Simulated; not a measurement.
Input file for the program:

Input:
```yaml
crystal:
  lattice:
    - [3.3507176524, 0.0, 0.0]
    - [-1.6753588262, 2.9018066079, 0.0]
    - [0.0, 0.0, 5.6374773536]
  atoms:
    - { symbol: Ti, position: [0.0, 0.0, 0.0] }
    - { symbol: S, position: [0.6666666667, 0.3333333333, 0.252719109] }
    - { symbol: S, position: [0.3333333333, 0.6666666667, 0.747280891] }
kpoints:
  mp_grid: { grid: [20, 20, 11] }
hamiltonian:
  xc: pbesol
  pseudopotentials: { paw: { folder: ./paw }, kind: paw }
scf:
  occupations: { method: fermi_dirac, width: 0.1 }
elastic: { mode: relaxed_ion, stencil: two_point, amplitude: 0.005, f_tol: 0.0005 }
```

Output (shortened):

```
Pseudopotential: Ti, paw, valence charge 12
Pseudopotential: S, paw, valence charge 6
Functional definition: PBEsol
Crystal: 3 atoms, lattice volume = 54.814 Å³
Basis set: ecut = 420 eV, 1099 PW (Γ), exchange–correlation on 48×48×80 points (8 copies of the dense FFT grid, shifted against one another)
Bands: 16, of which v1, the nominal top of the filled ones, is band 12 counted from 1 (11 counted from 0)
Symmetry: 12 space group operations
Space group: P-3m1 (ITA 164), of the structure as read, at distance tolerance 3.8e-5 Å
k-points: 429 of 4400
the search or the solves at the SCF's close seem to have found levels that the self-consistency loop had missed (the run counts 1) …
SCF 1 converged in 13 iterations: F = -4247.758167 eV  dr2 = 7.83e-14
relax step   1: F+E_penalty+E_count = -4247.75816654 eV  Δ(F+E_penalty+E_count) = +0.000e0 eV  max|allowed force component| = 9.797e-3 eV/Å  Δτ_max = 0.0000 Å  (13 SCF iters, accepted)
Crystal: 3 atoms, lattice volume = 54.814 Å³
SCF 2 converged in 11 iterations: F = -4247.758174 eV  dr2 = 2.73e-14
relax step   2: F+E_penalty+E_count = -4247.75817378 eV  Δ(F+E_penalty+E_count) = -7.231e-6 eV  max|allowed force component| = 1.459e-3 eV/Å  Δτ_max = 0.0009 Å  (11 SCF iters, accepted)
Crystal: 3 atoms, lattice volume = 54.814 Å³
SCF 3 converged in 11 iterations: F = -4247.758174 eV  dr2 = 6.12e-19
relax step   3: F+E_penalty+E_count = -4247.75817394 eV  Δ(F+E_penalty+E_count) = -1.642e-7 eV  max|allowed force component| = 7.024e-7 eV/Å  Δτ_max = 0.0001 Å  (11 SCF iters, accepted)
Crystal: 3 atoms, lattice volume = 54.814 Å³
SCF 4 converged in 14 iterations: F = -4247.758174 eV  dr2 = 2.30e-19
Crystal: 3 atoms, lattice volume = 54.540 Å³
Basis set: ecut = 420 eV, 1091 PW (Γ), exchange–correlation on 48×48×80 points (8 copies of the dense FFT grid, shifted against one another)
Symmetry: 4 space group operations
k-points: 1161 of 4400
SCF 5 converged in 11 iterations: F = -4247.757482 eV  dr2 = 6.40e-14
relax step   1: F+E_penalty+E_count = -4247.75748223 eV  Δ(F+E_penalty+E_count) = +0.000e0 eV  max|allowed force component| = 4.596e-2 eV/Å  Δτ_max = 0.0000 Å  (11 SCF iters, accepted)
Crystal: 3 atoms, lattice volume = 54.540 Å³
SCF 6 converged in 9 iterations: F = -4247.757666 eV  dr2 = 2.10e-14
relax step   2: F+E_penalty+E_count = -4247.75766599 eV  Δ(F+E_penalty+E_count) = -1.838e-4 eV  max|allowed force component| = 5.656e-3 eV/Å  Δτ_max = 0.0037 Å  (9 SCF iters, accepted)
Crystal: 3 atoms, lattice volume = 54.540 Å³
SCF 7 converged in 7 iterations: F = -4247.757670 eV  dr2 = 2.08e-14
relax step   3: F+E_penalty+E_count = -4247.75766993 eV  Δ(F+E_penalty+E_count) = -3.944e-6 eV  max|allowed force component| = 2.190e-3 eV/Å  Δτ_max = 0.0005 Å  (7 SCF iters, accepted)
Crystal: 3 atoms, lattice volume = 54.540 Å³
SCF 8 converged in 7 iterations: F = -4247.757671 eV  dr2 = 2.30e-14
relax step   4: F+E_penalty+E_count = -4247.75767067 eV  Δ(F+E_penalty+E_count) = -7.376e-7 eV  max|allowed force component| = 1.719e-5 eV/Å  Δτ_max = 0.0003 Å  (7 SCF iters, accepted)
Crystal: 3 atoms, lattice volume = 54.540 Å³
SCF 9 converged in 11 iterations: F = -4247.757671 eV  dr2 = 2.47e-18
Crystal: 3 atoms, lattice volume = 55.088 Å³
SCF 10 converged in 11 iterations: F = -4247.757293 eV  dr2 = 6.52e-14
relax step   1: F+E_penalty+E_count = -4247.75729327 eV  Δ(F+E_penalty+E_count) = +0.000e0 eV  max|allowed force component| = 4.473e-2 eV/Å  Δτ_max = 0.0000 Å  (11 SCF iters, accepted)
Crystal: 3 atoms, lattice volume = 55.088 Å³
SCF 11 converged in 9 iterations: F = -4247.757475 eV  dr2 = 2.61e-14
relax step   2: F+E_penalty+E_count = -4247.75747543 eV  Δ(F+E_penalty+E_count) = -1.822e-4 eV  max|allowed force component| = 1.950e-3 eV/Å  Δτ_max = 0.0038 Å  (9 SCF iters, accepted)
Crystal: 3 atoms, lattice volume = 55.088 Å³
SCF 12 converged in 11 iterations: F = -4247.757476 eV  dr2 = 5.10e-19
relax step   3: F+E_penalty+E_count = -4247.75747579 eV  Δ(F+E_penalty+E_count) = -3.607e-7 eV  max|allowed force component| = 6.327e-6 eV/Å  Δτ_max = 0.0002 Å  (11 SCF iters, accepted)
Crystal: 3 atoms, lattice volume = 55.088 Å³
SCF 13 converged in 12 iterations: F = -4247.757476 eV  dr2 = 1.68e-18
Crystal: 3 atoms, lattice volume = 54.540 Å³
SCF 14 converged in 12 iterations: F = -4247.757547 eV  dr2 = 3.12e-15
relax step   1: F+E_penalty+E_count = -4247.75754676 eV  Δ(F+E_penalty+E_count) = +0.000e0 eV  max|allowed force component| = 8.525e-2 eV/Å  Δτ_max = 0.0000 Å  (12 SCF iters, accepted)
Crystal: 3 atoms, lattice volume = 54.540 Å³
SCF 15 converged in 9 iterations: F = -4247.758101 eV  dr2 = 5.17e-14
relax step   2: F+E_penalty+E_count = -4247.75810122 eV  Δ(F+E_penalty+E_count) = -5.545e-4 eV  max|allowed force component| = 7.782e-4 eV/Å  Δτ_max = 0.0066 Å  (9 SCF iters, accepted)
Crystal: 3 atoms, lattice volume = 54.540 Å³
SCF 16 converged in 10 iterations: F = -4247.758101 eV  dr2 = 2.77e-18
relax step   3: F+E_penalty+E_count = -4247.75810127 eV  Δ(F+E_penalty+E_count) = -4.646e-8 eV  max|allowed force component| = 3.199e-6 eV/Å  Δτ_max = 0.0001 Å  (10 SCF iters, accepted)
Crystal: 3 atoms, lattice volume = 54.540 Å³
SCF 17 converged in 12 iterations: F = -4247.758101 eV  dr2 = 1.73e-18
Crystal: 3 atoms, lattice volume = 55.088 Å³
SCF 18 converged in 11 iterations: F = -4247.757422 eV  dr2 = 5.40e-14
relax step   1: F+E_penalty+E_count = -4247.75742188 eV  Δ(F+E_penalty+E_count) = +0.000e0 eV  max|allowed force component| = 8.460e-2 eV/Å  Δτ_max = 0.0000 Å  (11 SCF iters, accepted)
Crystal: 3 atoms, lattice volume = 55.088 Å³
SCF 19 converged in 9 iterations: F = -4247.757979 eV  dr2 = 6.27e-14
relax step   2: F+E_penalty+E_count = -4247.75797925 eV  Δ(F+E_penalty+E_count) = -5.574e-4 eV  max|allowed force component| = 1.161e-3 eV/Å  Δτ_max = 0.0065 Å  (9 SCF iters, accepted)
Crystal: 3 atoms, lattice volume = 55.088 Å³
SCF 20 converged in 11 iterations: F = -4247.757979 eV  dr2 = 6.77e-19
relax step   3: F+E_penalty+E_count = -4247.75797936 eV  Δ(F+E_penalty+E_count) = -1.044e-7 eV  max|allowed force component| = 5.020e-6 eV/Å  Δτ_max = 0.0001 Å  (11 SCF iters, accepted)
Crystal: 3 atoms, lattice volume = 55.088 Å³
SCF 21 converged in 12 iterations: F = -4247.757979 eV  dr2 = 1.74e-18
Crystal: 3 atoms, lattice volume = 54.814 Å³
SCF 22 converged in 10 iterations: F = -4247.757805 eV  dr2 = 1.82e-14
relax step   1: F+E_penalty+E_count = -4247.75780458 eV  Δ(F+E_penalty+E_count) = +0.000e0 eV  max|allowed force component| = 4.594e-2 eV/Å  Δτ_max = 0.0000 Å  (10 SCF iters, accepted)
Crystal: 3 atoms, lattice volume = 54.814 Å³
SCF 23 converged in 8 iterations: F = -4247.758057 eV  dr2 = 4.95e-14
relax step   2: F+E_penalty+E_count = -4247.75805685 eV  Δ(F+E_penalty+E_count) = -2.523e-4 eV  max|allowed force component| = 1.978e-2 eV/Å  Δτ_max = 0.0038 Å  (8 SCF iters, accepted)
Crystal: 3 atoms, lattice volume = 54.814 Å³
SCF 24 converged in 8 iterations: F = -4247.758114 eV  dr2 = 2.82e-14
relax step   3: F+E_penalty+E_count = -4247.75811391 eV  Δ(F+E_penalty+E_count) = -5.707e-5 eV  max|allowed force component| = 7.973e-4 eV/Å  Δτ_max = 0.0028 Å  (8 SCF iters, accepted)
Crystal: 3 atoms, lattice volume = 54.814 Å³
SCF 25 converged in 10 iterations: F = -4247.758114 eV  dr2 = 2.71e-18
relax step   4: F+E_penalty+E_count = -4247.75811397 eV  Δ(F+E_penalty+E_count) = -5.866e-8 eV  max|allowed force component| = 2.266e-6 eV/Å  Δτ_max = 0.0001 Å  (10 SCF iters, accepted)
Crystal: 3 atoms, lattice volume = 54.814 Å³
SCF 26 converged in 12 iterations: F = -4247.758114 eV  dr2 = 2.05e-18
Crystal: 3 atoms, lattice volume = 54.814 Å³
SCF 27 converged in 10 iterations: F = -4247.757801 eV  dr2 = 1.88e-14
relax step   1: F+E_penalty+E_count = -4247.75780135 eV  Δ(F+E_penalty+E_count) = +0.000e0 eV  max|allowed force component| = 4.652e-2 eV/Å  Δτ_max = 0.0000 Å  (10 SCF iters, accepted)
Crystal: 3 atoms, lattice volume = 54.814 Å³
SCF 28 converged in 9 iterations: F = -4247.758113 eV  dr2 = 6.09e-15
relax step   2: F+E_penalty+E_count = -4247.75811275 eV  Δ(F+E_penalty+E_count) = -3.114e-4 eV  max|allowed force component| = 1.149e-3 eV/Å  Δτ_max = 0.0068 Å  (9 SCF iters, accepted)
Crystal: 3 atoms, lattice volume = 54.814 Å³
SCF 29 converged in 11 iterations: F = -4247.758113 eV  dr2 = 6.25e-19
relax step   3: F+E_penalty+E_count = -4247.75811290 eV  Δ(F+E_penalty+E_count) = -1.484e-7 eV  max|allowed force component| = 9.990e-6 eV/Å  Δτ_max = 0.0001 Å  (11 SCF iters, accepted)
Crystal: 3 atoms, lattice volume = 54.814 Å³
SCF 30 converged in 13 iterations: F = -4247.758113 eV  dr2 = 7.07e-19
SCF converged after 14 iterations
Stability not checked: this state was not tested for a lower state beside it, because too few of the mixer's solves of this state at the end of the SCF gave a …
Free energy (F): -4247.758174 eV
Harris-Foulkes:  -4247.758174 eV  (|F-HF|=1.82e-12)
Internal energy: -4247.737690 eV  (E = F + TS)
E sigma→0 (E₀):  -4247.747932 eV
Entropy (-TS):   -0.020484 eV (-6.828 meV/atom)
Fermi energy:    8.253909 eV
--- Per-component energies (eV) ---
  E_band       = -201.497158
  E_kinetic    = 490.795778
  E_local      = -1600.658096  (includes V_loc(G=0)·N_el)
  E_nonlocal   = 129.990396
  E_hartree    = 640.114688
  E_xc         = -291.935732
  E_vxc        = -311.035656  (∫ρ·V_xc dr)
  E_paw        = -2200.589822  (= ΣΔE_a)
  E_vpaw       = -190.818883  (= ΣTr[D̂ρ^β])
  E_aug_tail   = -0.000074  (compensation charges beyond the density's cutoff)
  E_ewald      = -1415.718112
  E_core_change = 0.263283  (= ΣΔE_core)
  E_smearing   = -0.020484  (= −TS)
  E_closure    = 0.000000  (closes the sum)
  Σ components = -4247.758174   (vs F -4247.758174, Δ=0.00e0)
--- Forces (eV/Å), atoms counted from 1 ---
  atom   1  Ti     0.00000000     0.00000000     0.00000000
  atom   2  S      0.00000000     0.00000000    -0.00000070
  atom   3  S      0.00000000     0.00000000     0.00000070
  max |Σ_I F_I| component: 0.0 eV/Å
--- Stress (GPa, compression-positive) ---
       -0.059499       0.000000       0.000000
        0.000000      -0.059499       0.000000
        0.000000       0.000000      -0.038593
  P = ⅓ Tr σ = -0.0525 GPa (-0.525 kbar)
--- Band table (eV; the first three rows and the last of 429) ---
  k-point 0: bands = ["-48.9055", "-25.2637", "-25.2072", "-25.2072", "-5.6643", "-3.8489", "2.6666", "5.5533", "5.5533", "8.3282", "8.5228", "8.5228", "8.8586", "8.8586", "9.1766", "11.9289"]
  k-point 1: bands = ["-48.9055", "-25.2637", "-25.2072", "-25.2072", "-5.6412", "-3.8941", "2.7552", "5.5571", "5.5571", "8.0582", "8.5057", "8.5057", "8.8572", "8.8572", "9.3354", "11.9567"]
  k-point 2: bands = ["-48.9055", "-25.2638", "-25.2072", "-25.2072", "-5.5739", "-4.0190", "3.0094", "5.5673", "5.5673", "7.5101", "8.4611", "8.4611", "8.8532", "8.8532", "9.5703", "12.0313"]
  k-point 428: bands = ["-48.8875", "-25.3277", "-25.3102", "-25.2265", "-3.6172", "-3.5625", "3.6516", "3.7332", "4.4314", "5.1328", "6.0080", "6.1035", "9.5651", "9.8683", "9.9120", "12.0263"]
--- Elastic constants: 3 strain directions × 2 members + reference (group order 12) ---
  dense FFT box of the reference and of every strained cell: 24×24×40
  strains applied: 11, 33, 23; error gains …
  reference relaxed by the batch: 3 steps …
  largest displacement 7.6e-4 Å; the constants are those of the deck's cell at these positions:
  atoms:
    - { symbol: Ti, position: [0.0, 0.0, 0.0] }
    - { symbol: S, position: [0.6666666666666667, 0.33333333333333337, 0.25285303884133115] }
    - { symbol: S, position: [0.33333333333333337, 0.6666666666666667, 0.7471469611586686] }
  C = ∂σ_k/∂η_j (tension-positive GPa; Voigt order 11 22 33 23 13 12):
       140.318     26.747      7.484      2.987      0.000      0.000
        26.747    140.318      7.484     -2.987      0.000      0.000
         7.499      7.499     30.877      0.000      0.000      0.000
         2.993     -2.993      0.000     13.878      0.000      0.000
         0.000      0.000      0.000      0.000     13.878      2.993
         0.000      0.000      0.000      0.000      2.987     56.786
  reference stress σ⁰ (GPa):      0.059      0.059      0.039      0.000      0.000      0.000
  moduli (Voigt/Reuss/Hill, GPa): K = 43.89/25.38/34.63   G = 34.89/21.41/28.15   E = 66.45   ν = 0.180
  mechanically stable: yes (min eigenvalue of sym C = 13.67 GPa)
  strain η (Voigt 11):  stress-route row diagonal C_11 = 140.32 GPa, energy-path curvature d²(F+E_count+ΔE)/dδ²/Ω₀ = 140.31 GPa
         δ    σ_11 (GPa)             F (eV)   n_scf  n_hpsi   n_pw
    -5.000e-3      -0.6503       -4247.7576707      11  394563   1092   relax 4 steps, max|allowed force component| 1.72e-5 eV/Å
     5.000e-3       0.7528       -4247.7574758      12  411225   1100   relax 3 steps, max|allowed force component| 6.33e-6 eV/Å
  strain η (Voigt 33):  stress-route row diagonal C_33 = 30.88 GPa, energy-path curvature d²(F+E_count+ΔE)/dδ²/Ω₀ = 30.84 GPa
         δ    σ_33 (GPa)             F (eV)   n_scf  n_hpsi   n_pw
    -5.000e-3      -0.1256       -4247.7581013      12  152474   1099   relax 3 steps, max|allowed force component| 3.20e-6 eV/Å
     5.000e-3       0.1832       -4247.7579794      12  150976   1111   relax 3 steps, max|allowed force component| 5.02e-6 eV/Å
  strain η (Voigt 23):  stress-route row diagonal C_44 = 13.88 GPa, energy-path curvature d²(F+E_count+ΔE)/dδ²/Ω₀ = 13.86 GPa
         δ    σ_23 (GPa)             F (eV)   n_scf  n_hpsi   n_pw
    -5.000e-3      -0.0686       -4247.7581140      12  411491   1099   relax 4 steps, max|allowed force component| 2.27e-6 eV/Å
     5.000e-3       0.0701       -4247.7581129      13  429690   1099   relax 3 steps, max|allowed force component| 9.99e-6 eV/Å
```

Cost: very roughly 16 core-minutes on shared cores.

Symmetry was held in the PBEsol relaxation. No spin polarisation was allowed. A crystal of weakly bound layers computed without a dispersion correction: the cell and the soft elastic constants depend strongly on that. As this level gives no gap, shear constants depend on the k-mesh and smearing (Fermi–Dirac, 0.1 eV here).

Potentials: the earlier of the program's two PAW sets. The files were generated under PBE; for other functionals the program regenerates the frozen cores, and for LDA and PBEsol the local potential too.

The program is a plane-wave DFT code.
